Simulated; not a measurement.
HfO$_{2}$ in space group P4_2/nmc (No. 137; Hf on 2a, O on 4d) under volume change, the unnamed program at the r²SCAN level (PAW), shape and atoms relaxed at each volume.

```tsv
V (Å³/atom)	E − E(relaxed) (meV/atom)	P (GPa)	gap on the k-mesh (eV)
10.098	66.9	23.75	5.09
10.431	27.7	14.28	5.15
10.764	6.5	6.44	5.22
11.097	0.0	-0.01	5.27
11.430	5.7	-5.25	5.27
11.763	21.1	-9.43	5.28
12.096	44.2	-12.68	5.29
```

Problem. What does a third-order Birch–Murnaghan fit give for V₀, B₀ and B′?

Solution. V₀ = 11.10 Å³/atom, B₀ = 191 GPa, B′ = 5.9.

Problem. How does the gap respond to pressure near equilibrium?

Solution. Differently on the two sides. Compression to 6.44 GPa lowers it from 5.27 to 5.22 eV, while expansion to -5.25 GPa leaves it at 5.27 eV, so a single linear coefficient doesn't describe both (for the gap sampled on this mesh).

This is a known high-temperature phase of the composition, computed here at zero temperature. Symmetry was held in the r²SCAN relaxation; whether a distortion lowers the energy is not shown. The run is not spin-polarised. Spin–orbit coupling is left out wherever it is not named.

Potentials: the earlier of the program's two PAW sets. The files were generated under PBE; for other functionals the program regenerates the frozen cores, and for LDA and PBEsol the local potential too.
